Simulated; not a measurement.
One starting cell of WC (a generated cell, WC placed in the rocksalt structure type) was relaxed twice with the program (plane waves, PAW, scalar-relativistic): with r2SCAN at 500 eV and with PBE at 420 eV. The r2SCAN result:

```
WC
1.0
    0.00000     2.18266     2.18266
    2.18266     0.00000     2.18266
    2.18266     2.18266     0.00000
C W
1 1
Direct
  0.00000   0.00000   0.00000
  0.50000   0.50000   0.50000
```

```tsv
quantity	r2SCAN	PBE
space group	Fm-3m	Fm-3m
volume (Å³/atom)	10.40	[?]
a (Å)	4.365	[?]
gap (eV, no spin-orbit coupling)	0.00	[?]
```

Problem. Fill in the PBE column.

Solution. 
- volume (Å³/atom), PBE: 10.50
- a (Å), PBE: 4.380
- gap (eV, no spin-orbit coupling), PBE: 0.00

Both levels end in the same structure; PBE's volume is 1.0 % larger. Neither column is exact.

No spin polarisation in the result.

The run could not lose the symmetry of its start.

All atoms sit on sites fixed by symmetry, so only the cell could relax.

The first start was generated by placing the elements on the sites of a structure type. Materials Project lists a structure of WC in the same space group, Fm-3m (No. 225); the sites were not compared with it, nor with measured phases. Known forms of WC include space group No. 187.

The program is a quantum-chemistry and plane-wave code.
